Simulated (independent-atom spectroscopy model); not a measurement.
# X-ray reflectivity of GaN / InSb / WSe₂ / Hf / InP

Model calculation of the specular X-ray reflectivity by Parratt recursion with Névot-Croce roughness and Henke factors; no beam divergence or background; θ is the grazing angle of incidence, not 2θ. Photon energy 6930.3 eV; layers from the top.

```
layer  density (g/cm³)  thickness (nm)  roughness of its top (nm)
  GaN             5.96            3.56                        0.8
 InSb             5.24            5.05                       0.65
 WSe₂             8.86            14.7                       0.73
   Hf            12.73            5.29                       0.68
  InP             4.81       substrate                        0.9
```

(θ (°), log₁₀ R): (0.090, -0.01), (0.130, -0.02), (0.170, -0.02), (0.210, -0.03), (0.250, -0.04), (0.290, -0.06), (0.330, -0.09), (0.370, -0.15), (0.410, -0.31), (0.450, -1.04), (0.490, -1.13), (0.530, -1.66), (0.570, -1.41), (0.610, -0.97), (0.650, -1.24), (0.690, -2.56), (0.730, -1.86), (0.770, -1.57), (0.810, -1.82), (0.850, -2.72), (0.890, -3.38), (0.930, -2.72), (0.970, -3.03), (1.010, -4.84), (1.050, -3.48), (1.090, -3.30), (1.130, -3.62), (1.170, -3.46), (1.210, -3.16), (1.250, -3.20), (1.290, -3.69), (1.330, -5.36), (1.370, -3.89), (1.410, -3.65), (1.450, -3.83), (1.490, -4.25), (1.530, -4.19), (1.570, -4.07), (1.610, -4.32), (1.650, -5.44)

The reflectivity stays below one half from 0.41° on. Away from its ends the grid shows 7 minima deeper than 0.02 in log₁₀ R, and log₁₀ R is -5.4 at 1.65°.
